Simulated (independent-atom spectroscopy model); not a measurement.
## X-ray reflectivity of LiNbO₃ / La / W / In₂O₃ / SrTiO₃

Simulated: specular X-ray reflectivity by Parratt recursion with Névot-Croce roughness and Henke factors; no beam divergence or background; θ is the grazing angle of incidence, not 2θ. Photon energy 8047.8 eV; layers from the top.

```
 layer  density (g/cm³)  thickness (nm)  roughness of its top (nm)
LiNbO₃             4.55            4.82                       0.98
    La             5.58            4.84                       0.16
     W            17.92            51.1                       0.73
 In₂O₃             6.17            52.2                       0.62
SrTiO₃             5.12       substrate                       0.35
```

```
θ (°)  log₁₀ R
 0.06    -0.01
 0.07    -0.01
 0.08    -0.01
 0.09    -0.01
  0.1    -0.02
 0.11    -0.02
 0.12    -0.02
 0.13    -0.02
 0.14    -0.02
 0.15    -0.03
 0.16    -0.03
 0.17    -0.03
 0.18    -0.03
 0.19    -0.04
  0.2    -0.04
 0.21    -0.04
 0.22    -0.05
 0.23    -0.05
 0.24    -0.06
 0.25    -0.06
 0.26    -0.07
 0.27    -0.08
 0.28    -0.09
 0.29    -0.09
  0.3    -0.11
 0.31    -0.12
 0.32    -0.13
 0.33    -0.15
 0.34    -0.17
 0.35    -0.20
 0.36    -0.23
 0.37    -0.26
 0.38    -0.30
 0.39    -0.34
  0.4    -0.39
 0.41    -0.43
 0.42    -0.48
 0.43    -0.51
 0.44    -0.52
 0.45    -0.53
```

The reflectivity stays below one half from 0.39° on. Away from its ends the grid shows no minima deeper than 0.02 in log₁₀ R, and log₁₀ R is -0.5 at 0.45°. Above the critical angle this step would barely resolve the fastest fringes.
